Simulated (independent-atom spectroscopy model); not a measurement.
Calculated for a thin film: kinematic factor at the mean atomic weight, Rutherford cross section in the laboratory frame with L'Ecuyer screening, area = atoms × cross section. Energy loss, isotope splitting and nuclear resonances are left out, resolution is ideal, and atoms about as light as the ion give no peak. Conditions: 2.3 MeV ⁴He ions, scattering angle 120°.

Problem. Which composition gives this spectrum?

```
energy (keV)  relative intensity
        1468                15.4
        1903                20.8
        2109               100.0
        2164                38.2
```

In this model the signal per atom, relative to the largest, is 0.0268 for the peak at 1468, 0.136 for the peak at 1903, 0.523 for the peak at 2109, 1.00 for the peak at 2164.

A. La₂Al₆CuAu
B. La₅Al₁₅Cu₄Au
C. La₅Al₁₅Cu₂Au₃
D. La₁₀Al₁₃Cu₂Au₃

Solution. B. Assignments: 1468 Al, 1903 Cu, 2109 La, 2164 Au. Intensity over signal per atom gives Al 15.4/0.0268 ≈ 570, Cu 20.8/0.136 ≈ 150, La 100.0/0.523 ≈ 190, Au 38.2/1.00 ≈ 38, in the ratio 15 : 4 : 5 : 1.
